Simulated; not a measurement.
**Property card for HfO₂**

HfO$_{2}$:
```
CELL_PARAMETERS angstrom
      5.04641     0.00000     0.00000
      0.00000     9.98273     0.00000
      0.00000     0.00000     5.21867
ATOMIC_POSITIONS crystal
  Hf 0.75422 0.11530 0.46431
  Hf 0.24578 0.88470 0.53569
  Hf 0.74578 0.88470 0.96431
  Hf 0.25422 0.11530 0.03569
  Hf 0.25422 0.38470 0.53569
  Hf 0.74578 0.61530 0.46431
  Hf 0.24578 0.61530 0.03569
  Hf 0.75422 0.38470 0.96431
  O  0.99747 0.47678 0.26159
  O  0.00253 0.52322 0.73841
  O  0.50253 0.52322 0.76159
  O  0.49747 0.47678 0.23841
  O  0.49747 0.02322 0.73841
  O  0.50253 0.97678 0.26159
  O  0.00253 0.97678 0.23841
  O  0.99747 0.02322 0.76159
  O  0.62779 0.29035 0.62493
  O  0.37221 0.70965 0.37507
  O  0.87221 0.70965 0.12493
  O  0.12779 0.29035 0.87507
  O  0.12779 0.20965 0.37507
  O  0.87221 0.79035 0.62493
  O  0.37221 0.79035 0.87507
  O  0.62779 0.20965 0.12493
```

Space group Pbca (No. 61); conventional cell a = 5.0464 Å, b = 9.9827 Å, c = 5.2187 Å, α = 90.00°, β = 90.00°, γ = 90.00°.

Method: plane-wave PAW PBEsol. Geometry: relaxed at this level of theory. Other levels are named where they apply.

### Cell and energy

- Volume per atom: 10.95 Å³
- Density: 10.64 g/cm³
- Formation energy from the elements (no fitted shifts): -3.50 eV/atom

### Electronic structure

- Band gap: 4.23 eV (indirect)
- Valence-band maximum: at Γ
- Conduction-band minimum: off the standard path, at k = (0.354, 0.000, 0.198) in fractions of the reciprocal vectors
- Smallest direct gap on the standard path: 4.38 eV
- Electron effective mass: 0.94, 0.94, 2.2 mₑ (principal values)
- Hole effective mass: 1.4 along x, 1.8 along z (mₑ)
- HSE06 gap on the PBEsol cell: 6.00 eV

### Mechanics

- Bulk modulus (Birch–Murnaghan fit): 226 GPa
- Pressure derivative B′: 3.1
- Elastic constants (relaxed ions, GPa): C11 = 387, C22 = 373, C33 = 450, C12 = 134, C13 = 140, C23 = 172, C44 = 135, C55 = 104, C66 = 99.6
- Mechanical stability: stable (all eigenvalues of C positive)
- Hill bulk and shear moduli: 233 and 117 GPa
- Young's modulus: 301 GPa
- Poisson's ratio: 0.28
- Debye temperature from the elastic constants: 496 K

### Dielectric response

- Electronic dielectric constant ε∞ (DFPT): 5.03 (xx), 5.29 (yy), 5.17 (zz)
- Born charges (a third of the trace): Hf +5.24, O -2.65 to -2.59 e

The first step of the workflow began from a Materials Project structure, measured or hypothetical; the Crystallography Open Database files this formula in space group No. 61, but the cells were not matched. It is not the phase usual at ambient conditions (space group No. 14, 29). Symmetry was held in the PBEsol relaxation; its stability against distortions is not shown here. No spin polarisation was allowed. The references are the lowest solids computed at this level, not always the standard phases (solids in place of the gases). Spin–orbit coupling is left out wherever it is not named.

Potentials: the earlier of the program's two PAW sets. The files were generated under PBE; for other functionals the program regenerates the frozen cores, and for LDA and PBEsol the local potential too.
